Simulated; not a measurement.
Pr:
```cif
data_Pr4
_chemical_formula_sum 'Pr4'
_space_group_name_H-M_alt 'P 1'
_space_group_IT_number 1
_cell_length_a 3.19883
_cell_length_b 3.19883
_cell_length_c 10.58682
_cell_angle_alpha 90.000
_cell_angle_beta 90.000
_cell_angle_gamma 120.000
loop_
_space_group_symop_operation_xyz
  'x, y, z'
loop_
_atom_site_label
_atom_site_type_symbol
_atom_site_fract_x
_atom_site_fract_y
_atom_site_fract_z
_atom_site_occupancy
Pr1 Pr 0.00000 0.00000 0.00000 1
Pr2 Pr 0.00000 0.00000 0.50000 1
Pr3 Pr 0.33333 0.66667 0.25000 1
Pr4 Pr 0.66667 0.33333 0.75000 1
```
Starting moments (μB, in the order of the atoms Pr Pr Pr Pr): 2.0 2.0 2.1 2.1.

Relaxed with PBEsol in a plane-wave PAW code. Indices refer to the conventional cell of P6_3/mmc, a = b = 3.1988 Å, c = 10.5868 Å, α = β = 90.00°, γ = 120.00°.

### Question
Simulate the powder diffraction pattern (Co Kα, λ = 1.79026 Å; lines above 1 %) up to 2θ = 90°.

### Answer
Simulated powder pattern, Co Kα, λ = 1.79026 Å (kinematic, ideal powder, no thermal factors, no anomalous dispersion; the 30 strongest lines at most, above 1 %, up to 2θ = 90°):

| 2θ (°) | d (Å) | I/Imax (%) | hkl |
|---|---|---|---|
| 37.70 | 2.770 | 7.8 | (1 0 -1 0) |
| 39.02 | 2.680 | 43 | (1 0 -1 1) |
| 39.54 | 2.647 | 37 | (0004) |
| 42.78 | 2.454 | 100 | (1 0 -1 2) |
| 48.51 | 2.179 | 23 | (1 0 -1 3) |
| 55.78 | 1.914 | 5.2 | (1 0 -1 4) |
| 64.29 | 1.682 | 10 | (1 0 -1 5) |
| 68.06 | 1.599 | 23 | (1 1 -2 0) |
| 73.95 | 1.488 | 21 | (1 0 -1 6) |
| 81.35 | 1.373 | 5.4 | (2 0 -2 1) |
| 81.67 | 1.369 | 29 | (1 1 -2 4) |
| 83.83 | 1.340 | 15 | (2 0 -2 2) |
| 84.80 | 1.327 | 4.9 | (1 0 -1 7) |
| 85.13 | 1.323 | 4.4 | (0008) |
| 87.93 | 1.289 | 4.6 | (2 0 -2 3) |

Symmetry was held in the PBEsol relaxation. Magnetic state: ferromagnetic, chosen from 5 collinear starts compared on coarse meshes (ties went to the first, and starts can fall back to one state), not a proven ground state. The volume lies over 15 % below that of the usual cell of this phase: another minimum, or an error of the functional. The 4f shell is in the valence, and the state reached may lie above the lowest one. No Hubbard U is applied. Axis ratios of metals converge slowly with the k-mesh, so a and c are less sure than the volume. Scalar-relativistic: spin–orbit coupling is off unless named, which matters more the heavier the elements.

Potentials: the later of the program's two PAW sets.
